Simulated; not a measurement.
SiRu in space group P2_13 (No. 198; Si on 4a, Ru on 4a), LDA in a plane-wave PAW code: ε∞ = 48.6, cell volume 101.44 Å³. Infrared-active transverse modes:

```csv
ω_TO (cm⁻¹),oscillator strength S_xx (e²/amu)
196.7,0.2089
262.9,0.0002090
308.7,1.590
327.6,0.7618
450.7,0.9039
```

Problem. Compute the static dielectric constant.

Solution. Each mode adds (4.921e7/V) S/ω²: 2.62, 0.00, 8.09, 3.44, 2.16. So ε0 = 64.9.

Symmetry was held in the LDA relaxation; phonons on a q-mesh show no instability. The run is not spin-polarised. Scalar-relativistic: spin–orbit coupling is off unless named, which matters more the heavier the elements.

Potentials: the later of the program's two PAW sets.
